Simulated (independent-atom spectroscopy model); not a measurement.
**X-ray reflectivity of La / Pt / BN / BaTiO₃ / Al₂O₃**

Simulated: specular X-ray reflectivity by Parratt recursion with Névot-Croce roughness and Henke factors; no beam divergence or background; θ is the grazing angle of incidence, not 2θ. Photon energy 10000 eV; layers from the top.

| layer | density (g/cm³) | thickness (nm) | roughness of its top (nm) |
| --- | --- | --- | --- |
| La | 5.56 | 7.98 | 0.95 |
| Pt | 21.24 | 4.91 | 0.21 |
| BN | 1.82 | 19.4 | 0.39 |
| BaTiO₃ | 5.42 | 2.61 | 0.5 |
| Al₂O₃ | 3.95 | substrate | 0.81 |

```
θ (°)  log₁₀ R
 0.07    -0.03
 0.09    -0.04
 0.11    -0.05
 0.13    -0.06
 0.15    -0.07
 0.17    -0.08
 0.19    -0.10
 0.21    -0.11
 0.23    -0.13
 0.25    -0.16
 0.27    -0.21
 0.29    -0.26
 0.31    -0.31
 0.33    -0.37
 0.35    -0.44
 0.37    -0.50
 0.39    -0.56
 0.41    -0.59
 0.43    -0.60
 0.45    -0.59
 0.47    -0.56
 0.49    -0.56
 0.51    -0.59
 0.53    -0.67
 0.55    -0.79
 0.57    -0.93
 0.59    -1.04
 0.61    -1.12
 0.63    -1.20
 0.65    -1.31
 0.67    -1.47
 0.69    -1.67
 0.71    -1.90
 0.73    -2.09
 0.75    -2.18
 0.77    -2.20
 0.79    -2.28
 0.81    -2.47
 0.83    -2.88
 0.85    -3.83
 0.87    -3.94
 0.89    -3.19
 0.91    -2.98
 0.93    -2.95
 0.95    -2.91
 0.97    -2.76
 0.99    -2.58
 1.01    -2.46
 1.03    -2.41
 1.05    -2.42
 1.07    -2.48
 1.09    -2.55
 1.11    -2.60
 1.13    -2.60
 1.15    -2.58
 1.17    -2.55
 1.19    -2.55
 1.21    -2.59
 1.23    -2.67
 1.25    -2.77
```

The reflectivity stays below one half from 0.31° on. Away from its ends the grid shows 3 minima deeper than 0.02 in log₁₀ R, and log₁₀ R is -2.8 at 1.25°.
